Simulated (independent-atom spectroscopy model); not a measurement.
Calculated for a thin film: kinematic factor at the mean atomic weight, Rutherford cross section in the laboratory frame with L'Ecuyer screening, area = atoms × cross section. Energy loss, isotope splitting and nuclear resonances are left out, resolution is ideal, and atoms about as light as the ion give no peak. Conditions: 3 MeV ⁷Li ions, scattering angle 160°.

Q: Which composition gives this spectrum?

| energy (keV) | relative intensity |
| --- | --- |
| 1114 | 5.1 |
| 1838 | 19.1 |
| 2473 | 100.0 |

In this model the signal per atom, relative to the largest, is 0.0506 for the peak at 1114, 0.191 for the peak at 1838, 1.00 for the peak at 2473.

A. Pr₂Fe₂Si
B. Pr₂Fe₃Si
C. PrFe₂Si₂
D. PrFeSi

A: D. Assignments: 1114 Si, 1838 Fe, 2473 Pr. Intensity over signal per atom gives Si 5.1/0.0506 ≈ 100, Fe 19.1/0.191 ≈ 100, Pr 100.0/1.00 ≈ 100, in the ratio 1 : 1 : 1.
